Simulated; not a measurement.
AlRh:
```yaml
crystal:
  lattice:
    - [3.00076, 0.00000, 0.00000]
    - [0.00000, 3.00076, 0.00000]
    - [0.00000, 0.00000, 3.00076]
  atoms:
    - { symbol: Al, position: [0.50000, 0.50000, 0.50000] }
    - { symbol: Rh, position: [0.00000, 0.00000, 0.00000] }
```

Relaxed with PBE. Special points in fractions of this cell's reciprocal vectors: Γ (0.000, 0.000, 0.000); X (0.000, 0.500, 0.000); M (0.500, 0.500, 0.000); R (0.500, 0.500, 0.500).

Question: List the band energies nearest the Fermi level at these points for DFT-PBE with spin–orbit coupling with PAW potentials.

Answer: In eV from the Fermi level; about four levels below and three above (degenerate sets whole), none deeper than 8.9 eV; points with the same levels are listed once.

```json
[
 {"k": "Γ", "below": "-1.79 -1.79 -1.79 -1.79 -1.53 -1.53", "above": "4.75 4.75 5.04 5.04 5.04 5.04"},
 {"k": "X", "below": "-3.09 -3.09 -1.49 -1.49", "above": "0.24 0.24 6.63 6.63"},
 {"k": "M", "below": "-2.42 -2.42 -0.57 -0.57", "above": "3.36 3.36 4.18 4.18"},
 {"k": "R", "below": "-0.50 -0.50 -0.50 -0.50", "above": "1.62 1.62 2.47 2.47"}
]
```

Space group Pm-3m (CsCl type). A made-up cell: these elements were put on the sites of a structure type; the Crystallography Open Database copy checked does not list it. Its standing as an ambient phase is unchecked. The cell was relaxed with PBE under the symmetry of its start; its stability against distortions is not shown here. The run is not spin-polarised.

Potentials: the earlier of the program's two PAW sets.
